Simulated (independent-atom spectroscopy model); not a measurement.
**X-ray reflectivity of LiNbO₃ / MgF₂ / GaN**

Model calculation of the specular X-ray reflectivity by Parratt recursion with Névot-Croce roughness and Henke factors; no beam divergence or background; θ is the grazing angle of incidence, not 2θ. Photon energy 17479.3 eV; layers from the top.

```tsv
layer	density (g/cm³)	thickness (nm)	roughness of its top (nm)
LiNbO₃	4.49	3.97	0.45
MgF₂	3.02	48	0.16
GaN	6.15	substrate	0.89
```

(θ (°), log₁₀ R): (0.060, 0.00), (0.070, 0.00), (0.080, -0.01), (0.090, -0.01), (0.100, -0.01), (0.110, -0.01), (0.120, -0.17), (0.130, -0.09), (0.140, -0.07), (0.150, -0.23), (0.160, -0.33), (0.170, -0.76), (0.180, -2.08), (0.190, -0.99), (0.200, -1.25), (0.210, -2.85), (0.220, -1.46), (0.230, -1.45), (0.240, -2.26), (0.250, -2.07), (0.260, -1.69), (0.270, -1.99), (0.280, -2.81), (0.290, -2.11), (0.300, -2.02), (0.310, -2.54), (0.320, -2.82), (0.330, -2.30), (0.340, -2.39), (0.350, -3.06), (0.360, -2.90), (0.370, -2.57), (0.380, -2.79), (0.390, -3.52), (0.400, -3.07), (0.410, -2.87), (0.420, -3.22), (0.430, -3.91), (0.440, -3.29), (0.450, -3.22), (0.460, -3.73), (0.470, -4.13), (0.480, -3.53), (0.490, -3.60), (0.500, -4.35), (0.510, -4.17), (0.520, -3.76), (0.530, -3.99), (0.540, -4.81), (0.550, -4.13), (0.560, -3.94), (0.570, -4.31), (0.580, -4.63), (0.590, -4.09), (0.600, -4.05), (0.610, -4.42), (0.620, -4.41), (0.630, -4.08), (0.640, -4.12), (0.650, -4.40)

The reflectivity stays below one half from 0.16° on. Away from its ends the grid shows 14 minima deeper than 0.02 in log₁₀ R, and log₁₀ R is -4.4 at 0.65°. Above the critical angle this step would barely resolve the fastest fringes.
